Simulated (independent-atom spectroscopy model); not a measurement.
X-ray reflectivity of La / Rh / GaN

Calculated: specular X-ray reflectivity by Parratt recursion with Névot-Croce roughness and Henke factors; no beam divergence or background; θ is the grazing angle of incidence, not 2θ. Photon energy 8047.8 eV; layers from the top.

```
layer  density (g/cm³)  thickness (nm)  roughness of its top (nm)
   La             5.64            20.8                       0.86
   Rh            11.71            14.1                       0.39
  GaN             6.15       substrate                        0.1
```

```csv
θ (°),log₁₀ R
0.08,-0.04
0.11,-0.06
0.14,-0.08
0.17,-0.10
0.2,-0.13
0.23,-0.17
0.26,-0.23
0.29,-0.34
0.32,-0.62
0.35,-1.49
0.38,-0.74
0.41,-0.71
0.44,-1.21
0.47,-1.25
0.5,-1.00
0.53,-1.37
0.56,-2.02
0.59,-2.13
0.62,-2.58
0.65,-1.94
0.68,-1.72
0.71,-1.93
0.74,-2.65
0.77,-3.79
0.8,-3.58
0.83,-3.71
0.86,-2.61
0.89,-2.30
0.92,-2.37
0.95,-2.76
0.98,-3.37
1.01,-3.39
1.04,-3.60
1.07,-3.95
1.1,-3.23
1.13,-2.97
1.16,-3.03
1.19,-3.23
1.22,-3.25
1.25,-3.20
1.28,-3.38
1.31,-3.99
1.34,-4.86
1.37,-4.07
1.4,-3.89
1.43,-3.74
1.46,-3.51
1.49,-3.40
1.52,-3.48
1.55,-3.77
1.58,-4.23
1.61,-4.72
1.64,-5.48
1.67,-4.94
1.7,-4.19
1.73,-3.89
1.76,-3.82
1.79,-3.88
1.82,-3.98
1.85,-4.10
```

The reflectivity stays below one half from 0.29° on. Away from its ends the grid shows 9 minima deeper than 0.02 in log₁₀ R, and log₁₀ R is -4.1 at 1.85°.
